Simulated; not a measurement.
The relaxed structure here is a generated cell of CuHgSeBr: the first start was made by placing the elements on the sites of a structure type, and the end was not matched to a known phase here, so it may be hypothetical.

One stationary structure of CuHgSeBr. Computed with r2SCAN (plane waves to 500 eV, PAW, scalar-relativistic).

```xyz
8
Lattice="4.5127 0.0000 0.0000 0.0000 4.5127 0.0000 0.0000 0.0000 10.7935" Properties=species:S:1:pos:R:3 pbc="T T T"
Cu     2.2563     0.0000     0.7560
Cu     0.0000     2.2563    10.0376
Hg     0.0000     0.0000     5.3968
Hg     2.2563     2.2563     5.3968
Se     0.0000     0.0000     0.0000
Se     2.2563     2.2563     0.0000
Br     2.2563     0.0000     7.6739
Br     0.0000     2.2563     3.1197
```

**Question.** Find the space group and the Wyckoff positions (tolerance 0.01 Å).

**Answer.** Space group P4/nmm, origin choice 1 (No. 129); a = b = 4.513 Å, c = 10.794 Å, α = β = γ = 90.00°

```json
[
 {"atom": "Cu", "site": "2c", "symmetry": "4mm", "x": "0.5000", "y": "0.0000", "z": "0.0700"},
 {"atom": "Hg", "site": "2b", "symmetry": "-4m2", "x": "0.5000", "y": "0.5000", "z": "0.5000"},
 {"atom": "Se", "site": "2a", "symmetry": "-4m2", "x": "0.0000", "y": "0.0000", "z": "0.0000"},
 {"atom": "Br", "site": "2c", "symmetry": "4mm", "x": "0.0000", "y": "0.5000", "z": "0.2890"}
]
```

**Question.** Give the shortest distances between elements (the closest pairs, up to four, under 3.6 Å).

**Answer.** Cu–Se 2.38 Å; Hg–Hg 3.19 Å; Se–Se 3.19 Å; Br–Hg 3.21 Å.

```yaml
volume_per_atom: 27.48 Å³
band_gap: zero (metallic)
Density of states at the Fermi level: about 0.73 states/eV/atom (0.05 eV Fermi–Dirac broadening, 10×10×5 k-mesh)
```

No spin polarisation in the result. The d or f electrons are treated with no Hubbard U.

The run could not lose the symmetry of its start: the end is stationary, and may be a saddle point rather than a minimum.
